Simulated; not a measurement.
# An elastic constant from a strain scan in Ni3Ge

Level of theory: DFT PBE, scalar-relativistic, plane waves, PAW. Cutoff 420 eV, Γ-centred 14×14×14 k-points, Gaussian smearing of 0.15 eV. No spin polarisation. A magnetic state may lie lower. Energies are free energies at this smearing, counted from the undisturbed cell; pressure is positive in compression.

Zero of the scan (relaxed at this level; it needn't be the usual structure):

```xyz
4
Lattice="3.5779 0.0000 0.0000 0.0000 3.5779 0.0000 0.0000 0.0000 3.5779" Properties=species:S:1:pos:R:3 pbc="T T T"
Ni    1.7890    0.0000    1.7890
Ni    0.0000    1.7890    1.7890
Ni    1.7890    1.7890    0.0000
Ge    0.0000    0.0000    0.0000
```

The cell is strained by ε times the Voigt pattern (0, 0, 0, 0, 0, 1) (xx, yy, zz, yz, xz, xy; engineering shear) with fractional coordinates fixed. The cell holds 4 atoms in V0 = 45.80 Å³. The stress column is τ = (1/V0) dE/dε, got from the stress tensor σ (compression positive) at each point as −det(1 + εP) σ : P(1 + εP)⁻¹, with P the pattern as a tensor.

| ε | ΔE (meV/atom) | τ (GPa) |
| --- | --- | --- |
| -0.0350 | 4.626 | -3.713 |
| -0.0300 | 3.396 | -3.176 |
| -0.0250 | 2.356 | -2.642 |
| -0.0200 | 1.507 | -2.111 |
| -0.0150 | 0.848 | -1.582 |
| -0.0100 | 0.377 | -1.053 |
| -0.0050 | 0.094 | -0.527 |
| 0.0000 | 0.000 | 0.000 |
| 0.0050 | 0.094 | 0.527 |
| 0.0100 | 0.377 | 1.053 |
| 0.0150 | 0.848 | 1.582 |
| 0.0200 | 1.507 | 2.111 |
| 0.0250 | 2.356 | 2.642 |
| 0.0300 | 3.396 | 3.176 |
| 0.0350 | 4.626 | 3.713 |
| 0.0400 | ? | ? |

Q: Which combination of elastic constants does this scan measure, and how large is it?

A: For small ε, τ = τ0 + Kε with K = pᵀCp, which for this pattern is C44 in the cubic axes. The parabola through τ at ε = -0.0050, 0 and 0.0050 has slope K = 105 GPa at zero. The energies per cell, E = NΔE, of the wider pair ε = ±0.0300 give K = 2[E(ε₊)/ε₊ − E(ε₋)/ε₋]/[(ε₊ − ε₋)V0] = 106 GPa, in agreement.

Q: Predict the withheld row at ε = 0.0400 from the harmonic law, and compare.

A: ΔE = V0(τ0 ε + Kε²/2)/N = 6.022 meV/atom and τ = 4.21 GPa. The calculation gives 6.050 meV/atom and 4.25 GPa, a miss of 0.5 % of the harmonic energy, so the harmonic law still holds here.

In a metal these slopes depend on the k mesh and the smearing.

Cost: 9 runs of about 2.5 core-minutes in all, on Intel Xeon 6975P-C (Granite Rapids) (shared hosts).